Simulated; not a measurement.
Input:

Input:
```yaml
crystal:
  lattice:
    - [1.9372169226, -5.7909807787, 0.0]
    - [1.9372169226, 5.7909807787, 0.0]
    - [0.0, 0.0, 6.0492833164]
  atoms:
    - { symbol: Sn, position: [0.1557353494, 0.8442646506, 0.25] }
    - { symbol: Sn, position: [0.8442646506, 0.1557353494, 0.75] }
    - { symbol: Se, position: [0.8188383266, 0.1811616734, 0.25] }
    - { symbol: Se, position: [0.1811616734, 0.8188383266, 0.75] }
kpoints:
  mp_grid: { grid: [8, 8, 5] }
hamiltonian:
  xc: r2scan
  dispersion: d4
  pseudopotentials: { kind: paw }
scf:
  occupations: { method: fixed }
checkpoint: { read: static.run }
output: { bader: true, populations: true }
```

Output (shortened):

```
Pseudopotential: Sn, paw, valence charge 14
Pseudopotential: Se, paw, valence charge 16
Functional definition: r2SCAN
Crystal: 4 atoms, lattice volume = 135.726 Å³
Basis set: ecut = 500 eV, 3417 PW (Γ), exchange–correlation on 180×180×180 points (64 copies of the dense FFT grid, shifted against one another)
Bands: 36, of which v1, the nominal top of the filled ones, is band 30 counted from 1 (29 counted from 0)
Symmetry: 8 space group operations
Space group: Cmcm (ITA 63), of the structure as read, at distance tolerance 5.1e-5 Å
k-points: 63 of 320
Stability of the state it starts from, as read at its close in the unpolarized treatment …
iter 1 solved again at ethr=2.91e-7 eV; its pass at ethr=3.10e-3 eV (dr2=1.75e-4 eV) is discarded
SCF iter   1: F=—  HF=-23035.452157 eV  |F-HF|=—  |Δ(HF+E_count)|=         —  Δρ=3.34e-7  dr2=2.63e-10  dr2_τ=8.42e-12  ethr=2.91e-7  ⟨swp⟩=3.7  Hψ=13295  notcnv=0  defer=251
preconditioner: auto → Resta (q_TF=auto, 2.381 Å⁻¹)
SCF iter   2: F=—  HF=-23035.452169 eV  |F-HF|=—  |Δ(HF+E_count)|=   1.17e-5  Δρ=2.09e-7  dr2=1.11e-10  dr2_τ=1.07e-11  ethr=1.00e-12  ⟨swp⟩=11.0  Hψ=11918  notcnv=0
SCF iter   3: F=-23035.452169 eV  HF=-23035.452169 eV  |F-HF|=2.91e-11  |Δ(HF+E_count)|=  1.46e-11  Δρ=1.13e-7  dr2=2.97e-11  dr2_τ=1.05e-12  ethr=1.00e-12  ⟨swp⟩=1.0  Hψ=4671  notcnv=0
SCF 1 converged in 3 iterations: F = -23035.452169 eV  dr2 = 2.97e-11
SCF converged after 3 iterations
Free energy (F): -23035.452169 eV
Harris-Foulkes:  -23035.452169 eV  (|F-HF|=2.91e-11)
Internal energy: -23035.452169 eV  (E = F + TS)
E sigma→0 (E₀):  -23035.452169 eV
Fermi energy:    6.096054 eV
--- Per-component energies (eV) ---
  E_band       = -1152.532301
  E_kinetic    = 607.540773
  E_local      = -8354.038554  (includes V_loc(G=0)·N_el)
  E_nonlocal   = -1257.297598
  E_hartree    = 4276.384535
  E_xc         = -947.001046
  E_vxc        = -421.175826  (∫ρ·V_xc dr)
  E_paw        = -12162.456954  (= ΣΔE_a)
  E_vpaw       = -304.149828  (= ΣTr[D̂ρ^β])
  E_aug_tail   = -0.000418  (compensation charges beyond the density's cutoff)
  E_vtau       = 23.820143  (kinetic-family band-sum trace: ∫τ·v_τ [+ j·A + Jᵃ·Aᵃ] dr)
  E_ewald      = -5196.055215
  E_disp       = -0.468791  (pairwise vdW)
  E_core_change = -2.058901  (= ΣΔE_core)
  E_smearing   =  0.000000  (= −TS)
  E_closure    =  0.000000  (closes the sum)
  Σ components = -23035.452169   (vs F -23035.452169, Δ=0.00e0)
  [band-id]    e_kinetic+e_local+e_nonlocal+2·e_hartree+e_vxc+e_vpaw+e_augmentation_tail+e_vtau = -1152.532238   (vs E_band -1152.532301, Δ=6.29e-5)
--- Band table (eV; the first three rows and the last of 63) ---
  k-point 0: bands = ["-42.1496", "-42.1496", "-42.1462", "-42.1461", "-42.1384", "-42.1381", "-42.1340", "-42.1340", "-42.1315", "-42.1313", "-16.1009", "-16.0774", "-16.0498", "-16.0408", "-16.0110", "-16.0004", "-15.9958", "-15.9942", "-15.9781", …
  k-point 1: bands = ["-42.1496", "-42.1496", "-42.1462", "-42.1461", "-42.1384", "-42.1381", "-42.1340", "-42.1340", "-42.1315", "-42.1313", "-16.0980", "-16.0789", "-16.0491", "-16.0419", "-16.0095", "-15.9998", "-15.9961", "-15.9960", "-15.9772", …
  k-point 2: bands = ["-42.1496", "-42.1496", "-42.1461", "-42.1461", "-42.1383", "-42.1382", "-42.1340", "-42.1340", "-42.1314", "-42.1314", "-16.0909", "-16.0837", "-16.0473", "-16.0445", "-16.0057", "-16.0005", "-15.9983", "-15.9969", "-15.9749", …
  k-point 62: bands = ["-42.1496", "-42.1496", "-42.1461", "-42.1461", "-42.1383", "-42.1382", "-42.1340", "-42.1340", "-42.1314", "-42.1314", "-16.0908", "-16.0836", "-16.0473", "-16.0444", "-16.0047", "-16.0012", "-15.9984", "-15.9967", "-15.9744", …
--- Löwdin populations: 4 sites ---
  site symbol       q [e]
     0     Sn     13.5906
     1     Sn     13.5906
     2     Se     16.3398
     3     Se     16.3398
  spilling = 0.002320 (of n_electrons = 60.000000)
--- Bader charges: 4 sites ---
  site symbol  charge [e]  shift [e]
     0     Sn      0.8789     0.0008
     1     Sn      0.8789     0.0008
     2     Se     -0.8789     0.0008
     3     Se     -0.8789     0.0008
  shift: an alarm, by how much a part of what the PAW files miss would move the charge. Where it is large, compare
  with a run on PAW files of another source; a small one proves nothing
  estimated error of the sums over rays = 2.4e-4 e
```

Cost: around 50 core-seconds (rough) on shared cores.

This is a known high-temperature phase of the composition, computed here at zero pressure and temperature. Symmetry was held in the r²SCAN+D4 relaxation. At this level the phase is dynamically unstable (imaginary phonons). Scalar-relativistic: spin–orbit coupling is off unless named, which matters more the heavier the elements.

Potentials: the later of the program's two PAW sets.

The program is a plane-wave DFT code.
